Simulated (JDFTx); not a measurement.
An input for a modified build of JDFTx (NbB2(1 0 -1 1), CANDLE, water, 1 M NaF; bohr, hartree) and the course of its log:

```
lattice \
  5.8791080680 2.9395540434 0.0000000000 \
  0.0000000000 8.1169381287 0.0000000000 \
  0.0000000000 0.0000000000 42.1408925792
coords-type Lattice
ion B 0.1208762332 0.4610496252 -0.1226783914 0
ion B 0.9854754882 0.7318511150 -0.0627302620 0
ion B 0.4198989587 0.8630041740 -0.0313651310 0
ion B 0.2887458992 0.1253102930 0.0313651310 0
ion B 0.7231693698 0.2564633520 0.0627302620 0
ion B 0.5877686248 0.5272648418 0.1226783914 0
ion Nb 0.4166409909 0.8695201098 -0.1346232787 0
ion Nb 0.7026872232 0.2974276450 -0.0470476970 0
ion Nb 0.0059576348 0.6908868220 0.0470476970 0
ion Nb 0.2920038671 0.1187943572 0.1346232787 0
ion-species pseudo/b_pbe_v1.4.upf
ion-species pseudo/nb_pbe_v1.upf
elec-cutoff 20 100
elec-ex-corr gga-PBE
coulomb-interaction Slab 001
coulomb-truncation-embed 0 0 0
kpoint-folding 8 8 1
elec-smearing Fermi 0.01
elec-n-bands 50
target-mu -0.098856
electronic-scf nIterations 100 energyDiffThreshold 1e-07
fluid LinearPCM
pcm-variant CANDLE
fluid-solvent H2O
fluid-cation Na+ 1
fluid-anion F- 1
fluid-minimize nIterations 400 knormThreshold 1e-12
wavefunction read f0.wfns
elec-initial-eigenvals f0.eigenvals
elec-initial-fillings read f0.fillings
fluid-initial-state f0.fluidState
dump-name f0_u1.$VAR
dump End State Ecomponents EigStats BandEigs Forces ElecDensity IonicPositions Fillings Kpoints Dtot FluidDebug BoundCharge FluidDensity
```

```
[one cycle in 5 is shown, and the last three; fluid-solver lines are left out]
	FillingsUpdate:  mu: -0.098856000  nElectrons: 72.493308
SCF: Cycle:  0   G: -238.621724489716428   dG: +6.943e-01   |Residual|: 1.206e-01   |deigs|: 6.321e-06
	FillingsUpdate:  mu: -0.098856000  nElectrons: 75.525914
SCF: Cycle:  5   G: -235.341404430716153   dG: +2.940e+00   |Residual|: 2.761e-01   |deigs|: 1.856e-02
	FillingsUpdate:  mu: -0.098856000  nElectrons: 74.529553
SCF: Cycle: 10   G: -236.725159785589767   dG: +1.074e+00   |Residual|: 2.299e-01   |deigs|: 6.970e-03
	FillingsUpdate:  mu: -0.098856000  nElectrons: 71.855341
SCF: Cycle: 15   G: -238.899594442282137   dG: -9.290e-01   |Residual|: 1.072e-01   |deigs|: 9.825e-03
	FillingsUpdate:  mu: -0.098856000  nElectrons: 70.182662
SCF: Cycle: 20   G: -239.311751441438389   dG: -8.460e-04   |Residual|: 1.792e-02   |deigs|: 4.688e-04
	FillingsUpdate:  mu: -0.098856000  nElectrons: 71.792628
SCF: Cycle: 25   G: -238.878564632019874   dG: +2.464e-01   |Residual|: 9.713e-02   |deigs|: 4.655e-03
	FillingsUpdate:  mu: -0.098856000  nElectrons: 70.884453
SCF: Cycle: 30   G: -239.255289311120549   dG: -1.204e-01   |Residual|: 4.430e-02   |deigs|: 3.639e-03
	FillingsUpdate:  mu: -0.098856000  nElectrons: 72.145636
SCF: Cycle: 35   G: -238.744044729957835   dG: +2.701e-01   |Residual|: 1.080e-01   |deigs|: 4.132e-03
	FillingsUpdate:  mu: -0.098856000  nElectrons: 72.154439
SCF: Cycle: 40   G: -238.718002411849710   dG: -2.082e-02   |Residual|: 1.105e-01   |deigs|: 8.601e-04
	FillingsUpdate:  mu: -0.098856000  nElectrons: 69.172973
SCF: Cycle: 45   G: -239.212552123608106   dG: -7.561e-01   |Residual|: 3.636e-02   |deigs|: 1.123e-02
	FillingsUpdate:  mu: -0.098856000  nElectrons: 68.848125
SCF: Cycle: 50   G: -239.104082478716805   dG: +2.034e-01   |Residual|: 5.198e-02   |deigs|: 8.989e-03
	FillingsUpdate:  mu: -0.098856000  nElectrons: 70.525889
SCF: Cycle: 55   G: -239.288458746573497   dG: +1.153e-02   |Residual|: 3.914e-02   |deigs|: 1.774e-03
	FillingsUpdate:  mu: -0.098856000  nElectrons: 68.792262
SCF: Cycle: 60   G: -239.027414026911799   dG: -9.292e-02   |Residual|: 5.639e-02   |deigs|: 1.838e-03
	FillingsUpdate:  mu: -0.098856000  nElectrons: 68.663287
SCF: Cycle: 65   G: -238.879515114822055   dG: +1.736e-01   |Residual|: 7.031e-02   |deigs|: 2.256e-02
	FillingsUpdate:  mu: -0.098856000  nElectrons: 72.930259
SCF: Cycle: 70   G: -238.353871278846725   dG: -2.933e-01   |Residual|: 1.335e-01   |deigs|: 2.667e-03
	FillingsUpdate:  mu: -0.098856000  nElectrons: 71.327940
SCF: Cycle: 75   G: -239.143630743415002   dG: +5.944e-02   |Residual|: 6.751e-02   |deigs|: 1.541e-03
	FillingsUpdate:  mu: -0.098856000  nElectrons: 72.896074
SCF: Cycle: 80   G: -238.183602863085753   dG: +2.318e-01   |Residual|: 1.487e-01   |deigs|: 2.473e-03
	FillingsUpdate:  mu: -0.098856000  nElectrons: 68.856112
SCF: Cycle: 85   G: -239.090602184633354   dG: +2.018e-01   |Residual|: 5.253e-02   |deigs|: 5.469e-03
	FillingsUpdate:  mu: -0.098856000  nElectrons: 69.643211
SCF: Cycle: 90   G: -239.297681723397858   dG: -3.741e-02   |Residual|: 1.996e-02   |deigs|: 1.727e-03
	FillingsUpdate:  mu: -0.098856000  nElectrons: 71.855125
SCF: Cycle: 95   G: -238.975381451599844   dG: +3.278e-01   |Residual|: 8.466e-02   |deigs|: 9.110e-03
	FillingsUpdate:  mu: -0.098856000  nElectrons: 73.295696
SCF: Cycle: 97   G: -238.059110745133694   dG: +8.915e-01   |Residual|: 1.525e-01   |deigs|: 9.962e-03
	FillingsUpdate:  mu: -0.098856000  nElectrons: 72.686386
SCF: Cycle: 98   G: -238.505466643393163   dG: -4.464e-01   |Residual|: 1.229e-01   |deigs|: 4.290e-03
	FillingsUpdate:  mu: -0.098856000  nElectrons: 71.664272
SCF: Cycle: 99   G: -239.013956970880400   dG: -5.085e-01   |Residual|: 8.159e-02   |deigs|: 6.803e-03
SCF: None of the convergence criteria satisfied after 100 iterations.
IonicMinimize: Iter:   0  G: -239.013956970880400  |grad|_K:  0.000e+00
IonicMinimize: Converged (|grad|_K<1.000000e-04).
```

This run gave no converged result. The electronic loop ended without meeting its threshold, so the last energy, electron count and forces aren't results.
